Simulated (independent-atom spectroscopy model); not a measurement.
**X-ray reflectivity of SnO₂ / Si**

Model calculation of the specular X-ray reflectivity by Parratt recursion with Névot-Croce roughness and Henke factors; no beam divergence or background; θ is the grazing angle of incidence, not 2θ. Photon energy 6930.3 eV; layers from the top.

```csv
layer,density (g/cm³),thickness (nm),roughness of its top (nm)
SnO₂,6.59,6.15,0.79
Si,2.33,substrate,0.19
```

(θ (°), log₁₀ R): (0.100, -0.03), (0.150, -0.04), (0.200, -0.06), (0.250, -0.10), (0.300, -0.29), (0.350, -0.44), (0.400, -0.59), (0.450, -0.75), (0.500, -0.93), (0.550, -1.12), (0.600, -1.33), (0.650, -1.57), (0.700, -1.84), (0.750, -2.15), (0.800, -2.53), (0.850, -3.03), (0.900, -3.77), (0.950, -4.23), (1.000, -3.62), (1.050, -3.30), (1.100, -3.15), (1.150, -3.08), (1.200, -3.07), (1.250, -3.10), (1.300, -3.17), (1.350, -3.27), (1.400, -3.40), (1.450, -3.56), (1.500, -3.76), (1.550, -4.00), (1.600, -4.28), (1.650, -4.58), (1.700, -4.80), (1.750, -4.78), (1.800, -4.64), (1.850, -4.52), (1.900, -4.43), (1.950, -4.38), (2.000, -4.37), (2.050, -4.39)

The reflectivity stays below one half from 0.35° on. Away from its ends the grid shows 2 minima deeper than 0.02 in log₁₀ R, and log₁₀ R is -4.4 at 2.05°.
